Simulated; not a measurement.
Structures of Hf₂Pb: which is lowest?

Plane-wave DFT with scalar-relativistic PAW potentials, cutoff 420 eV, Γ-centred meshes chosen by cell and gap, Gaussian smearing with energies taken to zero width. Every cell was relaxed (cell and atoms) in a run of its own, within the symmetry of its start. Functional: PBEsol.

Relaxed structures (starts from databases or built by putting these elements on another compound's sites):
A. P6_3/mmc, 6 atoms in the computed cell, a = 5.036 Å, c = 5.917 Å; sites (symmetry × multiplicity) Hf -3m. × 2 + -6m2 × 2, Pb -6m2 × 2; start: built
B. I4/mcm, 6 atoms in the computed cell, a = 6.877 Å, c = 5.712 Å; sites (symmetry × multiplicity) Hf m.2m × 8, Pb 422 × 4; start: built

**Question.** Rank them by energy. Could pressure change the order?

**Answer.**
| structure | group | E − E(lowest) (meV/atom) | V (Å³/atom) | gap on mesh (eV) |
| --- | --- | --- | --- | --- |
| A | P6_3/mmc | 0.0 | 21.66 | 0.00 |
| B | I4/mcm | 45 | 22.51 | 0.00 |

A is lowest, 45 meV/atom under B. The lowest is also the densest of these, so pressure wouldn't bring one of the others in at first order. Other structures may lie lower than all of these, and vibrations aren't counted.

Spin-orbit coupling is left out, which matters for the bands of heavy elements. For Tl, Pb and Bi spin-orbit coupling shifts energies too.

Of two timed runs behind this (PBEsol cell relaxation; inputs of 6 atoms), the shorter took 4.3 min of wall time and the longer 4.4 min, on one thread of Arm Neoverse V2. Launch command: `dft run input.yaml --threads 1 --pin off --max-ram 2560MiB --backend cpu --events-out ev --progress --plain --runs-dir out`. The hosts were shared, and the program was a development build.
